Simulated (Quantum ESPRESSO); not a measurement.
LiBH₄, space group P6₃mc (No. 186):

```xyz
12
Lattice="4.1800 0.0000 0.0000 -2.0900 3.6200 0.0000 0.0000 0.0000 6.7099" Properties=species:S:1:pos:R:3 pbc="T T T"
Li     0.0000     2.4133    -0.0005
Li     2.0900     1.2067     3.3544
B      0.0000     2.4133     3.7427
B      2.0900     1.2067     0.3878
H      0.0000     2.4133     2.5250
H      2.0900     1.2067     5.8800
H      0.0000     1.2646     4.1489
H      3.0848     0.6323     0.7940
H      0.9948     2.9877     4.1489
H      2.0900     2.3553     0.7940
H     -0.9948     2.9877     4.1489
H      1.0952     0.6323     0.7940
```
The cell was made here from a computed Materials Project entry: Li1 and its equivalents moved by 0.04 Å along (0.00, 0.00, -1.00), space group kept. The parent is LiBH4 in P6₃mc; whether this form has been observed was not checked. Stability against distortions was not tested.

```
site  Wyckoff letter  site symmetry
----  --------------  -------------
Li                 b             3m
B                  b             3m
H1                 b             3m
H2                 c              m
```

Cores are frozen. Against all-electron runs on small test molecules, this scheme's |Vzz| missed by −3 to +1 % on H.

Problem. Where does symmetry force the field gradient to vanish or to be axial, and what does PBE PAW (JTH datasets; density from pw.x of a modified build of Quantum ESPRESSO, gradients reconstructed from it by a script) give?

Solution. 
| site | by symmetry | Vzz (a.u.) | η_Q |
|---|---|---|---|
| Li | axial, η = 0 (an axis of order 3 or more) | under 0.02 | – |
| B | axial, η = 0 (an axis of order 3 or more) | under 0.02 | – |
| H1 | axial, η = 0 (an axis of order 3 or more) | 0.191 | 0.00 |
| H2 | η is free | 0.179 | 0.07 |
